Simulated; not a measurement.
LiBr (rock salt, Fm-3m), DFT-r²SCAN with PAW potentials: ε∞ = 3.22, cell volume 41.14 Å³. Infrared-active transverse modes:

```tsv
ω_TO (cm⁻¹)	oscillator strength S_xx (e²/amu)
158.6	0.2334
```

Q: Compute the static dielectric constant.

A: Each mode adds (4.921e7/V) S/ω²: 11.10. So ε0 = 14.3.

Q: What LO frequency does the Lyddane–Sachs–Teller relation give?

A: ω_LO = ω_TO √(ε0/ε∞) = 335 cm⁻¹.

The r²SCAN relaxation kept the symmetry of its start; phonons on a q-mesh show no instability. Spin–orbit coupling is left out wherever it is not named.

Potentials: the later of the program's two PAW sets.
